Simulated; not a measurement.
Task: Each is relaxed and computed with plane-wave PAW r²SCAN. Which is the only one with a gap?
A) ZnCrF6, R-3 (Zn on 3a, Cr on 3b, F on 18f)
B) CrB4, Immm (Cr on 2a, B on 8l)
C) GdZnSi, P-6m2 (Gd on 1e, Zn on 1d, Si on 1b)
D) Cr2Rh2C, R-3m (Cr on 6c, Rh on 6c, C on 3a)

Result: A, ZnCrF6, R-3 (Zn on 3a, Cr on 3b, F on 18f). ZnCrF6: gap 0.66 eV (indirect); CrB4: metal; GdZnSi: metal; Cr2Rh2C: metal. The 4f shell is in the valence, and the state reached may lie above the lowest one. Spin orders computed, not proven ground states: ZnCrF6, R-3 (Zn on 3a, Cr on 3b, F on 18f) ferromagnetic; GdZnSi, P-6m2 (Gd on 1e, Zn on 1d, Si on 1b) ferromagnetic. Standing as an ambient phase not checked: ZnCrF6, R-3 (Zn on 3a, Cr on 3b, F on 18f); CrB4, Immm (Cr on 2a, B on 8l); GdZnSi, P-6m2 (Gd on 1e, Zn on 1d, Si on 1b); Cr2Rh2C, R-3m (Cr on 6c, Rh on 6c, C on 3a). Perhaps ordered models of mixed-site phases: ZnCrF6, R-3 (Zn on 3a, Cr on 3b, F on 18f); GdZnSi, P-6m2 (Gd on 1e, Zn on 1d, Si on 1b). All cells were relaxed under the symmetry of their starts (and spin orders); stability against distortions was not tested throughout. Rows with no word on spin ran without spin polarisation. No Hubbard U is applied. Scalar-relativistic: spin–orbit coupling is off unless named, which matters more the heavier the elements.

Potentials: the later of the program's two PAW sets.
